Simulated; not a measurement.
The relaxed structure here is a generated cell of Pd: the first start was made by a random draw of sites in a space group, and the end was not matched to a known phase here, so it may be hypothetical. Known forms of Pd include space group No. 225.

One stationary structure of Pd. Space group P4₂/mmc (No. 131). Method: PBEsol (plane waves to 420 eV, PAW, scalar-relativistic).

Space group P4₂/mmc (No. 131); a = b = 4.338 Å, c = 5.082 Å, α = β = γ = 90.00°

```
atom  site  symmetry       x       y       z
----  ----  --------  ------  ------  ------
Pd      2f      -4m2  0.5000  0.5000  0.2500
Pd      2d      mmm.  0.5000  0.0000  0.0000
```

```yaml
volume_per_atom: 23.91 Å³
band_gap: no gap (metallic)
Density of states at the Fermi level: about 1.8 states/eV/atom (0.05 eV Fermi–Dirac broadening, 11×11×9 k-mesh)
shortest_distances: Pd–Pd 2.51 Å
k-mesh: 11×11×9
```

Band energies at high-symmetry points (eV from the Fermi level; labels of this space group; no spin-orbit coupling), from −5 eV up to 4.0 eV:

| point | energies |
|---|---|
| Γ | -4.08 -3.95 -3.68 -3.68 -3.59 -2.97 -2.97 -2.59 -2.24 -1.80 -1.54 -1.54 -1.38 -1.30 -1.30 -0.93 -0.32 0.09 0.09 0.13 3.19 3.88 3.88 |
| X | -4.93 -3.92 -3.88 -3.80 -3.30 -2.96 -2.45 -1.91 -1.84 -1.84 -1.59 -1.46 -1.37 -0.99 -0.93 -0.48 -0.40 -0.39 -0.33 -0.04 0.76 3.80 |
| M | -4.94 -4.01 -3.68 -3.00 -2.78 -2.39 -2.24 -2.24 -1.25 -1.25 -1.04 -1.04 -0.88 -0.82 -0.33 -0.33 -0.18 0.71 0.87 1.52 1.52 3.71 3.98 |
| Z | -4.16 -4.16 -3.33 -3.33 -3.24 -3.24 -2.99 -2.99 -2.70 -2.70 -2.66 -2.66 -1.38 -1.38 -1.26 -1.26 -0.77 -0.77 -0.60 -0.60 -0.32 -0.32 |
| R | -4.41 -4.25 -3.79 -3.49 -3.37 -3.22 -2.84 -2.69 -2.68 -2.43 -2.27 -2.19 -1.69 -1.32 -1.07 -0.98 -0.72 -0.42 -0.26 -0.19 -0.02 1.32 1.57 2.11 |
| A | -4.40 -4.40 -4.02 -4.02 -3.31 -3.31 -2.93 -2.93 -2.68 -2.68 -1.30 -1.30 -1.27 -1.27 -0.91 -0.91 -0.51 -0.51 -0.15 -0.15 2.00 2.00 2.49 2.49 3.65 3.65 |

The calculation was run without spin polarisation, so a magnetic state was not tested.

The run could not lower the symmetry of its start; a shaken copy of this end point relaxes with PBEsol to Fm-3m (No. 225), 1.25 eV/atom lower.
